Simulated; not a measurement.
Problem. GaRh₃C (anti-perovskite, space group No. 221) is relaxed with plane-wave PAW r²SCAN. What lattice parameters of the conventional cell result?

Solution. a = 4.014 Å.

Problem. Is it a metal or does it have a gap at this level?

Solution. No gap at this level.

Space group Pm-3m (anti-perovskite). The start of the workflow was typed in or built on a structure type; neither database checked (COD, Materials Project) lists it. Whether it is the stable phase at ambient conditions was not checked. Symmetry was held in the r²SCAN relaxation; whether a distortion lowers the energy is not shown. No spin polarisation was allowed. Spin–orbit coupling is left out wherever it is not named.

Potentials: the earlier of the program's two PAW sets. The files were generated under PBE; for other functionals the program regenerates the frozen cores, and for LDA and PBEsol the local potential too.
